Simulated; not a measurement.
A generated cell, in the space group of a known form (sites not compared), of SrHI: P4/nmm, origin choice 1 (No. 129), tP6; a = b = 4.2911 Å, c = 8.9131 Å, α = β = γ = 90.00°; Sr 2c (0.000, 0.500, 0.148); H 2a (0.000, 0.000, 0.000); I 2c (0.500, 0.000, 0.321). All values below come from r2SCAN (plane waves to 500 eV, PAW, scalar-relativistic). Element references, the lowest calculated here: Sr (Fmmm, a slightly distorted fcc cell), H (Pa-3, a generated molecular cell), I (Cmce); gases are represented by their molecular solids.

Total energies (eV/atom, σ → 0; comparable only within this code, potentials and settings):

```tsv
phase	E (eV/atom)
SrHI (P4/nmm)	-3701.066
Sr (Fmmm)	-3555.113
H (Pa-3)	-15.945
I (Cmce)	-7528.023
Sr2H3I (P-3m1)	-2448.697
```

**Question.** What is the formation energy of this P4/nmm form of SrHI from the elements?

**Answer.** E_f = -3701.066 − [1 × (-3555.113) + 1 × (-15.945) + 1 × (-7528.023)] / 3 = -1.37 eV/atom (-4.1 eV per formula unit).

A lower structure of this composition may exist.

Static energies, no anion corrections, no zero-point energy. Values are rounded to 0.01 eV/atom. Not shown to be the ambient phase of their composition (a lower form may be missing, and a cell relaxed within its start's symmetry can be a saddle point): SrHI (P4/nmm). Spin-orbit coupling is missing from these energies, which matters for elements this heavy. The compounds carry no spin polarisation.
